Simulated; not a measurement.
Cr:
```
Cr
1.0
    2.96175     0.00000     0.00000
    0.00000     2.96175     0.00000
    0.00000     0.00000     2.96175
Cr
2
Direct
  0.00000   0.00000   0.00000
  0.50000   0.50000   0.50000
```
The run started spin-polarised and ended antiferromagnetic, with opposite moments on the two Cr atoms.

Relaxed with r²SCAN. Special points in fractions of this cell's reciprocal vectors: Γ (0.000, 0.000, 0.000); X (0.000, 0.500, 0.000); M (0.500, 0.500, 0.000); R (0.500, 0.500, 0.500).

Q: List the band energies nearest the Fermi level at these points for DFT-r²SCAN with PAW potentials.

A: In eV from the Fermi level; about four levels below and three above (degenerate sets whole), none deeper than 8.9 eV; points with the same levels are listed once.

```csv
k,below,above
Γ ↑,-4.14 -4.14 -1.58 -1.58 -1.58,1.58 1.58 3.11 3.11 3.11
X ↑,-1.95 -1.95 -1.09 -0.22,1.19 1.20 1.20
M ↑,-4.68 -4.34 -2.74 -2.74,0.22 0.28 0.28
R ↑,-3.44 -3.44 -3.44 -1.40 -1.40 -1.40,0.27 0.27 3.09 3.09
```

Space group Im-3m (bcc (W type)). The cell was relaxed with r²SCAN under the symmetry of its start, as lowered by the spin order. Magnetic state: antiferromagnetic, chosen from 4 collinear starts compared on coarse meshes (ties went to the first, and starts can fall back to one state), not a proven ground state. Textbook magnetic order: a spin-density-wave antiferromagnet. Other orbital occupations within this spin state were not tried. For itinerant 3d metals, meta-GGAs of the SCAN family and hybrids are commonly reported to give too large moments. Point labels and valley counts follow the cell and symmetry of the run, lower than the named group.

Potentials: the earlier of the program's two PAW sets. The files were generated under PBE; for other functionals the program regenerates the frozen cores, and for LDA and PBEsol the local potential too.
